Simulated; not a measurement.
# Notes on a calculation: LuTh

The computed numbers are results of LDA, scalar-relativistic (no spin polarisation) in a plane-wave PAW code at 420 eV, Γ-centred 10×10×10 mesh, 0.05 eV Gaussian smearing. The datasets are the program's generated set soft_2.

The chain of runs began from a structure of the Materials Project database, expanded in volume; all values here are this work's own. Such entries can be computed or ordered models and not known phases.

The first cell:

```
Lu Th
1.0
     1.81284    1.04664    5.80279
    -1.81284    1.04664    5.80279
     0.00000   -2.09329    5.80279
Lu Th
1 1
Cartesian
  0.0000 0.0000 0.0000
  0.0000 0.0000 8.7042
```

The steps in volume:

| run | level | k-mesh | kind | V (Å³/atom) | P (GPa) | E − E(final) (meV/atom) | gap on the mesh (eV) |
| --- | --- | --- | --- | --- | --- | --- | --- |
| 1 | LDA | 6×6×6 | fixed cell | 33.03 | -7.7 | – | metal |
| 2 | LDA | 6×6×6 | shape and atoms relaxed, volume fixed | 33.03 | -7.7 | – | metal |
| 3 | LDA | 6×6×6 | shape and atoms relaxed, volume fixed | 31.38 | -5.8 | – | metal |
| 4 | LDA | 6×6×6 | shape and atoms relaxed, volume fixed | 29.81 | -3.7 | – | metal |
| 5 | LDA | 6×6×6 | shape and atoms relaxed, volume fixed | 28.90 | -2.2 | – | metal |
| 6 | LDA | 10×10×10 | shape and atoms relaxed, volume fixed | 28.90 | -2.2 | 0.0 | metal |

At this volume the pressure is -2.2 GPa, so the search was stopped short, and this level's equilibrium lies at a smaller volume.

The final structure (symmetry read at 0.01 Å). The structure is trigonal, space group R-3m (No. 166). Conventional cell: a = 3.476 Å, b = 3.476 Å, c = 16.571 Å, α = 90.00°, β = 90.00°, γ = 120.00°. Around Lu (site symmetry -3m) lie 6 Th at 3.41 Å and 6 Lu at 3.48 Å. Around Th (site symmetry -3m) lie 6 Lu at 3.41 Å and 6 Th at 3.48 Å. (Shells end 15 % past the nearest neighbour.)

```csv
atom,site,symmetry,x,y,z
Lu,3a,-3m,0.0000,0.0000,0.0000
Th,3b,-3m,0.6667,0.3333,0.8333
```

At the final geometry the gap, band path included, is zero (metallic). The runs in the table took roughly 1.8 core-minutes.

**What lies behind the numbers.**

The calculation's cell holds 37 valence electrons, an odd number. Without magnetic order each band takes two, so one stays part-filled and the crystal must be a metal. (Only strong correlation, outside this picture, could make a Mott insulator of it.)

For elements this heavy, spin–orbit coupling would shift levels and gaps; it isn't included here.
